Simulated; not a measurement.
# Is this LiAg3Cl3 stable against decomposition?

Theory: DFT PBE, scalar-relativistic, plane waves, PAW. All cells share a 420 eV cutoff and Γ-centred k meshes spaced at most about 0.3 Å⁻¹ (about 0.25 or finer for metals, 2π included). No spin polarisation.

Formation energies are uncorrected and refer to the elements' standard structures at the same level (Cl₂ as a molecule).

Temperature and zero-point effects are left out. In LiAg3Cl3 Cm an odd number of electrons in the primitive cell allows no gap without spin; a larger cell or a magnetic state could open one. A magnetic state wasn't ruled out in cells without spin, among them LiAg3Cl3 Cm.

The competitors are the elements and 8 reference phases of this chemical system (from databases or known types: Ag2Cl3, AgCl, Li3Ag, Li3Ag2, Li8Ag5, LiAg, LiAg3, LiCl), relaxed at the same level; other known phases may be missing.

The candidate was reached from: a relaxed cell, shaken at random and relaxed again.

```xyz
7
Lattice="7.2062 -1.7750 0.0000 7.2062 1.7750 0.0000 -2.8739 0.0000 6.1458" Properties=species:S:1:pos:R:3 pbc="T T T"
Li    4.0733    0.0000    2.2505
Ag    3.3330    0.0000    5.2519
Ag    6.0553    0.0000    5.8172
Ag   -0.0208    0.0000    1.1103
Cl    6.3479    0.0000    2.8324
Cl   10.1198    0.0000    3.2733
Cl    0.7909    0.0000    6.0959
```

The lowest competing mixture at this composition:

```
phase       space group             source  share of atoms  ΔE_f (eV/atom)
   Ag                 -            element          0.1429         -0.0048
 AgCl   Fm-3m (No. 225)      textbook type          0.5714          -0.452
 LiCl  P6_3mc (No. 186)  Materials Project          0.2857          -1.878
```

The lowest database cell of Ag (-0.0048) lies slightly below the reference, hence the non-zero entry.

Problem. What are the hull's energy here, the candidate's formation energy and its margin?

Solution. The hull lies at -0.796 eV/atom, the weighted sum of the last column. The candidate has -0.709 eV/atom, which is 87 meV/atom above it (86 meV/atom from unrounded values). The candidate matches no cell in the subsets of the Crystallography Open Database and the Materials Project at hand. It is metastable at best. Whether it is a true minimum wasn't tested by phonons.
